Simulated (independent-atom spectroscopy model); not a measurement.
X-ray reflectivity of C / Si

Model calculation of the specular X-ray reflectivity by Parratt recursion with Névot-Croce roughness and Henke factors; no beam divergence or background; θ is the grazing angle of incidence, not 2θ. Photon energy 8047.8 eV; layers from the top.

```
layer  density (g/cm³)  thickness (nm)  roughness of its top (nm)
    C             1.95            4.61                       0.52
   Si             2.33       substrate                       0.93
```

```
θ (°)  log₁₀ R
  0.1     0.00
 0.15    -0.01
  0.2    -0.03
 0.25    -0.91
  0.3    -1.56
 0.35    -2.02
  0.4    -2.39
 0.45    -2.70
  0.5    -2.94
 0.55    -3.13
  0.6    -3.28
 0.65    -3.39
  0.7    -3.48
 0.75    -3.57
  0.8    -3.67
 0.85    -3.76
  0.9    -3.86
 0.95    -3.97
    1    -4.09
 1.05    -4.21
  1.1    -4.34
 1.15    -4.47
  1.2    -4.60
 1.25    -4.72
  1.3    -4.85
 1.35    -4.96
  1.4    -5.07
 1.45    -5.16
  1.5    -5.25
 1.55    -5.34
  1.6    -5.42
 1.65    -5.49
  1.7    -5.57
 1.75    -5.66
  1.8    -5.74
 1.85    -5.83
  1.9    -5.92
 1.95    -6.01
    2    -6.11
 2.05    -6.20
```

The reflectivity stays below one half from 0.25° on. Away from its ends the grid shows no minima deeper than 0.02 in log₁₀ R, and log₁₀ R is -6.2 at 2.05°.
